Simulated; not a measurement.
**Property card for two-dimensional BrSi**

BrSi:
```
CELL_PARAMETERS angstrom
      3.97501     0.00000     0.00000
     -1.98751     3.44246     0.00000
      0.00000     0.00000    37.00000
ATOMIC_POSITIONS crystal
  Si 0.33333 0.66667 0.49043
  Si 0.66667 0.33333 0.50957
  Br 0.33333 0.66667 0.42964
  Br 0.66667 0.33333 0.57036
```
Free-standing layer in the xy plane with vacuum along z and no interaction between images.

Method: PBE (plane waves, PAW). Lattice and atoms are relaxed at this level; other levels are named.

Structure:

In-plane lattice: a = 3.975 Å
Distance between the outermost nuclei: 5.21 Å

Electronic structure:

Band gap: 1.19 eV (direct)
Valence-band maximum: at Γ
Conduction-band minimum: at Γ
Ionisation potential (Kohn–Sham): 5.47 eV
Electron affinity (Kohn–Sham): 4.28 eV
Electron effective mass, in the valley at Γ: 0.17 mₑ
Hole effective mass, in the valley at Γ: band 1: 1.0 mₑ; band 2: 0.15 mₑ
Electron effective mass with spin–orbit coupling, in the valley at Γ: 0.17 mₑ
Hole effective mass with spin–orbit coupling, in the valley at Γ: 0.26 mₑ
Gap with spin–orbit coupling: 1.11 eV

Space group P-3m1 (capped honeycomb (chair)-type). The layer was typed in or built on a layer type; whether it exists free-standing was not checked. Symmetry was held in the PBE relaxation; whether a distortion lowers the energy is not shown. Scalar-relativistic: spin–orbit coupling is off unless named, which matters more the heavier the elements.

Potentials: the later of the program's two PAW sets.
